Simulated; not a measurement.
Data:

PtS:
```
PtS
1.0
    3.44630     0.00000     0.00000
    0.00000     3.44630     0.00000
    0.00000     0.00000     6.04593
Pt S
2 2
Direct
  0.50000   0.00000   0.50000
  0.00000   0.50000   0.00000
  0.00000   0.00000   0.75000
  0.00000   0.00000   0.25000
```

This is the LDA-relaxed structure.

### Question
All from the unnamed program at the LDA level (PAW), unless another level is named. Predict the electron effective mass.

### Answer
0.80, 1.4, 1.4 mₑ (principal values).

### Question
What about the formation energy from the elements (no fitted shifts)?

### Answer
-0.49 eV/atom.

### Question
And the band gap?

### Answer
0.56 eV (direct).

### Question
Next, the valence-band maximum?

### Answer
at M.

Space group P4_2/mmc. The workflow started from a Materials Project entry (that database holds measured and hypothetical structures alike); the Crystallography Open Database files this formula in space group No. 131, but the cells were not matched. Its standing as an ambient phase is unchecked. The LDA relaxation kept the symmetry of its start; its stability against distortions is not shown here. No spin polarisation was allowed. The references are the lowest solids computed at this level, not always the standard phases. Scalar-relativistic: spin–orbit coupling is off unless named, which matters more the heavier the elements.

Potentials: the later of the program's two PAW sets.
